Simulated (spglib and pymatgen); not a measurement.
The cell below is in an arbitrary setting: basis, origin, orientation and order of atoms are not standard.

```yaml
crystal:
  lattice:
    - [1.33482, 3.12689, -0.38046]
    - [-5.59735, -1.50362, -1.23314]
    - [0.04051, 4.23051, 4.14885]
  atoms:
    - { symbol: Ag, position: [0.69197, 0.73983, 0.41357] }
    - { symbol: Ag, position: [0.69197, 0.23983, 0.91357] }
    - { symbol: Sc, position: [0.69197, 0.73983, 0.91357] }
    - { symbol: Sc, position: [0.69197, 0.23983, 0.41357] }
```

Question: Find the space group, the conventional cell and the occupied Wyckoff positions.

Answer: Cubic, point group m-3m, Pearson symbol cP2, CsCl type structure; the primitive cell holds 2 atoms. Sites, in one of the equivalent choices of origin:

Space group Pm-3m (No. 221); a = b = c = 3.4211 Å, α = β = γ = 90.00°

```
atom  site  symmetry       x       y       z
----  ----  --------  ------  ------  ------
Sc      1b      m-3m  0.5000  0.5000  0.5000
Ag      1a      m-3m  0.0000  0.0000  0.0000
```

The structure is the DFT-relaxed one (GGA, GGA+U or r2SCAN) of Materials Project entry mp-11237. (spglib and pymatgen; tolerance 0.01 Å.)
